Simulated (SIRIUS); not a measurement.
A self-consistent single point of CdTe (F-43m, 8 atoms in the cell; from Materials Project mp-406, changed as shown).

```
CELL_PARAMETERS angstrom
      6.43295     0.00000     0.00000
      0.00000     6.43295     0.00000
      0.00000     0.00000     6.43295
ATOMIC_POSITIONS crystal
  Cd 0.00000 0.00000 0.00000
  Cd 0.00000 0.50000 0.50000
  Cd 0.50000 0.00000 0.50000
  Cd 0.50000 0.50000 0.00000
  Te 0.25000 0.25000 0.75000
  Te 0.25000 0.75000 0.25000
  Te 0.75000 0.25000 0.25000
  Te 0.75000 0.75000 0.75000
```

Level of theory: LDA (PW92), GBRV LDA ultrasoft pseudopotentials (plane waves; SIRIUS 7.12.0).

SIRIUS settings:

```
setting                                                               value
--------------------------------------  -----------------------------------
parameters.ngridk                                                     4 4 4
parameters.xc_functionals                           [XC_LDA_X, XC_LDA_C_PW]
parameters.gk_cutoff                                           6.325 1/bohr
parameters.pw_cutoff                                          14.143 1/bohr
parameters.smearing                                             fermi_dirac
parameters.smearing_width                                    0.000734986 Ha
potentials                              GBRV LDA ultrasoft pseudopotentials
parameters.electronic_structure_method                      pseudopotential
parameters.num_bands                                                     43
parameters.num_mag_dims                                                   0
parameters.num_dft_iter                                                 100
parameters.energy_tol                                              1e-07 Ha
parameters.density_tol                                                1e-06
mixer.type                                                         broyden2
mixer.beta                                                              0.5
mixer.use_hartree                                                      true
```

Results:

- Number of valence electrons: 72
- Number of bands: 43
- Number of k-points after the program's reduction: 10
- Number of plane waves (most at a k-point): 7712
- Number of SCF iterations: 12
- FFT grid: 60 × 60 × 60
- Free energy E − TS: -7680.7043 eV
- Top of the valence band (on the code's own zero): 5.11 eV
- Gap on the k-point mesh: 0.57 eV
- Pressure: -0.35 GPa

Stress (GPa, positive for compression):
```
-0.35   0.00   0.00
 0.00  -0.35   0.00
 0.00   0.00  -0.35
```

Gaps are taken between levels on the mesh.

For comparison: a first run was changed to give this one (lattice scaled by 0.98), and from it to this one the free energy goes down by 18.9 meV/atom, the pressure goes from -2.73 to -0.35 GPa and the gap on the mesh goes from 0.390 to 0.568 eV.

Spin-orbit coupling is left out, which matters for bands and gaps with elements this heavy. The structure comes from a collection of computed structures, made at another level of theory; the collection holds predicted forms beside known ones.

Cost on one core: roughly 100 core-seconds.
